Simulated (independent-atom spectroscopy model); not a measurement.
Simulated: specular X-ray reflectivity by Parratt recursion with Névot-Croce roughness and Henke factors; no beam divergence or background; θ is the grazing angle of incidence, not 2θ. Photon energy 8047.8 eV (λ = 1.5406 Å).

**Question.** A film of Ti lies on Si (density 2.33 g/cm³, roughness 0.21 nm). What thickness, density and surface roughness give this curve?

(θ (°), log₁₀ R): (0.100, -0.03), (0.150, -0.05), (0.200, -0.08), (0.250, -0.20), (0.300, -0.52), (0.350, -1.25), (0.400, -1.90), (0.450, -1.73), (0.500, -1.86), (0.550, -2.32), (0.600, -2.92), (0.650, -2.72), (0.700, -2.59), (0.750, -2.76), (0.800, -3.23), (0.850, -3.72), (0.900, -3.39), (0.950, -3.24), (1.000, -3.37), (1.050, -3.83), (1.100, -4.42), (1.150, -4.00), (1.200, -3.77), (1.250, -3.86), (1.300, -4.28), (1.350, -5.09), (1.400, -4.60), (1.450, -4.26), (1.500, -4.29), (1.550, -4.65), (1.600, -5.62), (1.650, -5.24), (1.700, -4.74), (1.750, -4.69), (1.800, -4.97), (1.850, -5.86), (1.900, -5.99), (1.950, -5.21), (2.000, -5.07), (2.050, -5.27), (2.100, -5.94), (2.150, -6.83), (2.200, -5.69), (2.250, -5.45), (2.300, -5.56), (2.350, -6.03), (2.400, -6.93), (2.450, -6.14), (2.500, -5.82), (2.550, -5.85)

**Answer.** The curve was made with thickness 16.7 nm, density 3.97 g/cm³ and roughness 0.55 nm. In a fit the fringe spacing fixes the thickness, the fringe contrast, and the critical angle where the film's is the higher one, the density, and the decay at high angle the roughness. Three successive clear minima on this grid, from 1.9° to 2.4°, give λ/(2Δsin θ) ≈ 18 nm without a refraction correction.
